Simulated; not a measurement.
Relaxed SnSe (rock salt):

```yaml
crystal:
  lattice:
    - [4.20738, 2.42913, 6.86912]
    - [0.00000, 2.42913, 6.86912]
    - [2.10369, -1.21457, 6.86912]
  atoms:
    - { symbol: Sn, position: [0.75000, 0.50000, 0.50000] }
    - { symbol: Sn, position: [0.25000, 0.50000, 0.50000] }
    - { symbol: Se, position: [0.00000, 0.00000, 0.00000] }
    - { symbol: Se, position: [0.50000, 0.00000, 0.00000] }
```

The atoms are displaced by Q × the pattern below (from a DFPT mode at L = (0.5, 0.5, 0.5), largest move 1; Q in Å), at fixed cell. (q is in reciprocal vectors of the primitive cell; the cell shown is doubled to hold the pattern.)

```
atom      x      y       z
----  -----  -----  ------
Sn1   0.000  0.000   1.000
Sn2   0.000  0.000  -1.000
```

Atoms not listed stay in place.

These are PBEsol (plane waves to 420 eV, PAW, scalar-relativistic) values and carry that method's errors. k mesh 10×10×10 (Γ-centred), Fermi-Dirac smearing 0.05 eV. Energies are smeared free energies. Compression counts positive. SnSe was relaxed with its symmetry unable to fall. The relaxation of SnSe began in P3_121 and ended in this group. This is one of several known forms of SnSe; the measured ambient cells at hand have space group No. 62. The zero of ΔE is the undisplaced structure.

```json
[
 {"Q (Å)": "-0.100", "ΔE (meV/cell)": "78.2", "−dE/dQ from forces (eV/Å)": "1.559", "P (GPa)": "0.20"},
 {"Q (Å)": "-0.083", "ΔE (meV/cell)": "54.4", "−dE/dQ from forces (eV/Å)": "1.302", "P (GPa)": "0.14"},
 {"Q (Å)": "-0.067", "ΔE (meV/cell)": "34.8", "−dE/dQ from forces (eV/Å)": "1.043", "P (GPa)": "0.09"},
 {"Q (Å)": "-0.050", "ΔE (meV/cell)": "19.6", "−dE/dQ from forces (eV/Å)": "0.784", "P (GPa)": "0.05"},
 {"Q (Å)": "-0.033", "ΔE (meV/cell)": "___", "−dE/dQ from forces (eV/Å)": "0.523", "P (GPa)": "0.02"},
 {"Q (Å)": "-0.017", "ΔE (meV/cell)": "___", "−dE/dQ from forces (eV/Å)": "0.262", "P (GPa)": "0.00"},
 {"Q (Å)": "0.000", "ΔE (meV/cell)": "0.0", "−dE/dQ from forces (eV/Å)": "0.000", "P (GPa)": "0.00"},
 {"Q (Å)": "0.017", "ΔE (meV/cell)": "___", "−dE/dQ from forces (eV/Å)": "-0.262", "P (GPa)": "0.00"},
 {"Q (Å)": "0.033", "ΔE (meV/cell)": "___", "−dE/dQ from forces (eV/Å)": "-0.523", "P (GPa)": "0.02"},
 {"Q (Å)": "0.050", "ΔE (meV/cell)": "19.6", "−dE/dQ from forces (eV/Å)": "-0.784", "P (GPa)": "0.05"},
 {"Q (Å)": "0.067", "ΔE (meV/cell)": "34.8", "−dE/dQ from forces (eV/Å)": "-1.043", "P (GPa)": "0.09"},
 {"Q (Å)": "0.083", "ΔE (meV/cell)": "54.4", "−dE/dQ from forces (eV/Å)": "-1.302", "P (GPa)": "0.14"},
 {"Q (Å)": "0.100", "ΔE (meV/cell)": "78.2", "−dE/dQ from forces (eV/Å)": "-1.559", "P (GPa)": "0.20"}
]
```

Problem. Complete the blanks.

Solution. 
- -0.033, ΔE (meV/cell): 8.7
- -0.017, ΔE (meV/cell): 2.2
- 0.017, ΔE (meV/cell): 2.2
- 0.033, ΔE (meV/cell): 8.7

(For displaced atoms, the force is minus the slope of the energy, and its curvature is a force constant, which sets phonon frequencies.)
